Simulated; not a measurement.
## Relaxation of Ti2Ni3Ru

Method: DFT PBE, scalar-relativistic, plane waves, PAW. Settings: 420 eV cutoff, 12×12×8 k-mesh, Gaussian smearing of 0.10 eV, no spin polarisation.

What was changed: 1 of 3 Ti sites taken by Ru, cell and atoms relaxed.

Command:

```bash
dft run input.yaml --threads 1 --pin off --max-ram 2560MiB --backend cpu --events-out ev --progress --plain --runs-dir out
```

Input:

```yaml
crystal:
  lattice:
    - [0.0, -2.9799381776, 2.9799381776]
    - [-2.9799381776, 2.9799381776, 0.0]
    - [-2.9799381776, -2.9799381776, -2.9799381776]
  atoms:
    - { symbol: Ti, position: [0.6666666667, 0.3333333333, 0.1666666667] }
    - { symbol: Ru, position: [0.3333333333, 0.6666666667, 0.8333333333] }
    - { symbol: Ti, position: [0.0, 0.0, 0.5] }
    - { symbol: Ni, position: [0.3333333333, 0.6666666667, 0.3333333333] }
    - { symbol: Ni, position: [0.0, 0.0, 1.0] }
    - { symbol: Ni, position: [0.6666666667, 0.3333333333, 0.6666666667] }
basis:
  ecutwfc: 420
kpoints:
  mp_grid: { grid: [12, 12, 8] }
hamiltonian:
  xc: pbe
scf:
  occupations: { method: gaussian, width: 0.1 }
output:
  forces: true
  stress: true
  eigenvalues: true
relax:
  adjacent_minimum: "off"
  f_tol: 0.015
  max_steps: 60
  cell: { stress_tol: 0.15 }
```

F is the free energy. Steps run on the plane waves of an earlier cell, but the last one, and at times one on the way, on a freshly chosen basis, so a repeated geometry can differ a little in energy.

Steps:

```
step F − F(1) (eV) largest force component (eV/Å) V (Å³/atom) P (GPa)
   1         0.0000                           0.722       13.231    -1.51
   2        -0.3885                           0.534       13.116    -0.77
   3        -0.9440                           0.440       12.954     0.06
   4        -1.3293                           0.332       12.960    -1.13
   5        -1.4649                           0.088       12.678     2.87
   6        -1.4699                           0.004       13.072    -2.98
   7        -1.4821                           0.002       12.850     0.19
   8        -1.4822                           0.000       12.862     0.00
   9        -1.4815                           0.000       12.862     0.02
```

Relaxed structure:

```xyz
6
Lattice="0.0000 -2.9341 2.9341 -2.9341 2.9341 0.0000 -2.9882 -2.9882 -2.9882" Properties=species:S:1:pos:R:3 pbc="T T T"
Ti   -1.1266   -1.1266    1.8074
Ru   -4.4462   -1.5122   -1.5122
Ti   -1.8436   -1.8436   -1.8436
Ni   -2.9521   -0.0181   -0.0181
Ni   -3.3565   -3.3565   -3.3565
Ni   -2.6019   -2.6019    0.3321
```

Symmetry: P-3m1, No. 164, trigonal system. Conventional cell: a = 4.149 Å, b = 4.149 Å, c = 5.176 Å, α = 90.00°, β = 90.00°, γ = 120.00°. Ti (site symmetry 3m) has 5 Ni at 2.43 to 2.62 Å and 3 Ru at 2.64 Å as nearest neighbours. Ru (site symmetry -3m) is surrounded by 8 Ni at 2.59 to 2.83 Å and 6 Ti at 2.64 Å. Ni (site symmetry -3m) has 2 Ru at 2.59 Å and 6 Ni at 2.63 Å and 6 Ti at 2.81 Å as nearest neighbours. Ni (site symmetry 3m) is surrounded by 5 Ti at 2.43 to 2.62 Å and 3 Ni at 2.63 Å.

The run converged. The run took 3.3 min on 1 thread of Intel(R) Xeon(R) 6975P-C (Granite Rapids) (shared host), peak memory 0.77 GiB.